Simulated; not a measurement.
PaS (rocksalt structure)

Level of theory: DFT, PBEsol, scalar-relativistic, collinear spin; plane waves to 420 eV with PAW datasets, Γ-centred 10×10×10 mesh, 0.05 eV Gaussian smearing. The datasets are the program's generated set soft_2.

```
Pa S
1.0
     0.00000    2.72132    2.72132
     2.72132    0.00000    2.72132
     2.72132    2.72132    0.00000
Pa S
1 1
Direct
  0.50000 0.50000 0.50000
  0.00000 0.00000 0.00000
```

The cell was built from a prototype; rock salt is the usual structure of such lanthanide and actinide compounds.

Magnetic state: non-magnetic, site spin moments none.

The cell above was scaled in volume, its shape and atoms being fixed by the lattice's symmetry. Energies are counted from the cell above.

```csv
V (Å³/atom),ΔE (meV/atom),P from the stress (GPa)
19.347,16.62,6.94
19.750,3.94,3.27
20.153,0.00,0.00
20.556,3.87,-2.92
20.959,14.72,-5.53
```

**Question.** Do the energies and the pressures agree? Compare −ΔE/ΔV between neighbouring points (1 meV/Å³ = 0.1602 GPa) with the mean of their pressures.

**Answer.** 
```csv
interval (Å³/atom),−ΔE/ΔV (GPa),mean P (GPa)
19.35 to 19.75,5.0,5.1
19.75 to 20.15,1.6,1.6
20.15 to 20.56,-1.5,-1.5
20.56 to 20.96,-4.3,-4.2
```
They differ by 0.09 GPa at most.

**Question.** What do the two routes give for V0, B0 and B0′?

**Answer.** A third-order Birch–Murnaghan fit of the energies: V0 = 20.15 Å³/atom, B0 = 155 GPa, B0′ = 4.6. A polynomial of P in ln V, with B = −dP/d ln V at P = 0: V0 = 20.15 Å³/atom, B0 = 155 GPa, B0′ = 4.7.

B0·V0 = 155.2 GPa × 20.15 Å³ = 19.52 eV/atom sets the scale: near the minimum ΔE ≈ ½ B0 V0 x², with x = V/V0 − 1, and a pressure of 1.6 GPa squeezes the volume by about 1 %. At the ends of the curve: x = −4.0 % predicts 15.4 meV/atom and the run gives 16.6; x = +4.0 % predicts 15.9 meV/atom and the run gives 14.7. The curve is steeper than the parabola on the compressed side and flatter on the expanded side: the bulk modulus rises with pressure.

Scalar-relativistic only: spin–orbit splittings of the heavy atoms' levels are missing. The starting moments died out; a magnetic state reached from other starts isn't excluded. The run is a metal.

Time and hardware: 5 of the runs behind this (inputs of 2 atoms) needed 2.3 to 4 s of wall time each (median 2.4 s), on 4 threads of Arm Neoverse V2. Launch command: `dft run input.yaml --threads 4 --pin off --max-ram 4096MiB --backend cpu --events-out ev --progress --plain --runs-dir out`. The hosts were shared with other jobs. The program was a development build.
